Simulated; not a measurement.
Computed properties of AlN

AlN (rock salt, Fm-3m), a = b = c = 4.070 Å, α = β = γ = 90.00°; the cell used has 2 atoms.

Space group Fm-3m (No. 225), rock salt; conventional cell a = b = c = 4.0698 Å, α = β = γ = 90.00°.

Method: the unnamed program at the PBE level (PAW). The cell and atoms are relaxed at this level. Other levels are named where they apply.

### Cell and energy

Volume per atom: 8.43 Å³
Density: 4.04 g/cm³
Formation energy from the elements (no fitted shifts): -1.19 eV/atom

### Electronic structure

* **Band gap**: 4.44 eV (indirect)
* **Valence-band maximum**: at Γ
* **Conduction-band minimum**: at X (3 equivalent valleys)
* **Smallest direct gap on the standard path**: 5.39 eV
* **Electron effective mass**: 0.33, 0.33, 0.58 mₑ (principal values)
* **Hole effective mass, band 1 of 3 at the edge**: 0.93 along [100], 6.5 along [110], 2.2 along [111] (mₑ)
* **Hole effective mass, band 2 of 3 at the edge**: 0.93 along [100], 0.93 along [110], 2.2 along [111] (mₑ)
* **Hole effective mass, band 3 of 3 at the edge**: 0.32 along [100], 0.25 along [110], 0.23 along [111] (mₑ)

### Mechanics

- Bulk modulus (Birch–Murnaghan fit) = 251 GPa
- Pressure derivative B′ = 4.0

This is a known high-pressure phase of the composition, computed here at zero pressure and temperature. The PBE relaxation kept the symmetry of its start; its stability against distortions is not shown here. The references are the lowest solids computed at this level, not always the standard phases (solids in place of the gases).

Potentials: the earlier of the program's two PAW sets.
